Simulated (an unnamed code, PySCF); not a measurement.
What different calculations give for C2H5F (SMILES CCF)

**Molecular properties.** Dipole moment: 1.90 D (PBE/def2-TZVPD, PySCF) [1]. Dipole moment: 2.03 D (ωB97X/def2-TZVPD, PySCF) [1]. Highest occupied level: -7.73 eV (PBE/def2-TZVPD, PySCF) [1]. Highest occupied level: -11.94 eV (ωB97X/def2-TZVPD, PySCF) [1]. Mean static polarisability: 30.8 bohr³ (PBE/def2-TZVPD, PySCF) [1]. Mean static polarisability: 29.3 bohr³ (ωB97X/def2-TZVPD, PySCF) [1]. Orbital gap: 7.55 eV (PBE/def2-TZVPD, PySCF) [1]. Orbital gap: 14.08 eV (ωB97X/def2-TZVPD, PySCF) [1]. Atomisation energy: 721.6 kcal/mol (CCSD(T)/CBS(cc-pVQZ,cc-pV5Z) + [CCSDT(Q) - CCSD(T)]/cc-pVDZ + core + X2C, the unnamed code) [2].

[1] gas phase, geometry PBE-D3(BJ)/def2-TZVP. [2] electronic, to ground-state atoms. No spin-orbit coupling.

Each value carries the errors of the level beside it; levels differ from row to row.
